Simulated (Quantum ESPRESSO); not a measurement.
Field gradients of SiO₂ from PBE PAW (JTH datasets; density from pw.x of a modified build of Quantum ESPRESSO, gradients reconstructed from it by a script). The input of pw.x:

```
&CONTROL
  calculation = 'scf'
  prefix = 'x'
  pseudo_dir = './pseudo'
  outdir = './out'
  tprnfor = .true.
/
&SYSTEM
  ibrav = 0
  nat = 9
  ntyp = 2
  ecutwfc = 45
  ecutrho = 180
  occupations = 'fixed'
  nbnd = 28
/
&ELECTRONS
  conv_thr = 1e-11
/
ATOMIC_SPECIES
Si 28.085 Si.GGA_PBE-JTH.UPF
O 15.999 O.GGA_PBE-JTH.UPF
CELL_PARAMETERS angstrom
    5.061090211813     0.000000000000     0.000000000000
   -2.530545105906     4.383032694275     0.000000000000
    0.000000000000     0.000000000000     5.540500000000
ATOMIC_POSITIONS crystal
Si     0.000000000000     0.500000000000     0.666667000000
Si     0.500000000000    -0.000000000000     0.000000333333
Si     0.500000000000     0.500000000000     0.333333666667
O      0.791370000000     0.582740000000     0.500000333333
O      0.208630000000     0.791370000000     0.833333666667
O      0.417260000000     0.208630000000     0.166667000000
O      0.208630000000     0.417260000000     0.500000333333
O      0.791370000000     0.208630000000     0.833333666667
O      0.582740000000     0.791370000000     0.166667000000
K_POINTS automatic
5 5 4 0 0 0
```
The cell comes from the Materials Project (a computed structure). It is SiO2 in P6₂22; whether this form has been observed was not checked. Stability against distortions was not tested. Forces on the atoms reach 0.14 eV/Å at this level.

Vzz is the sum of three terms, each taken along its main axis: the smooth valence density, the ions (nucleus and frozen core) with the augmentation charges of all other spheres, and the all-electron minus smooth density in the atom's own sphere. The split hangs on the datasets.  Cores are frozen. Against all-electron runs on small test molecules, this scheme's |Vzz| missed by −6 % on Si, −2 to +6 % on O.

```tsv
site	smooth valence density	ions and other spheres	own sphere	Vzz (a.u.)
Si (atoms 1, 2, 3)	0.037	-0.026	___	___
O (atoms 4, 5, 6, 7, 8, 9)	-0.428	0.683	___	___
```

**Question.** Some entries are withheld; supply them.

**Answer.** 
- Si (atoms 1, 2, 3), own sphere: 0.078
- Si (atoms 1, 2, 3), Vzz (a.u.): 0.090
- O (atoms 4, 5, 6, 7, 8, 9), own sphere: 0.714
- O (atoms 4, 5, 6, 7, 8, 9), Vzz (a.u.): 0.970
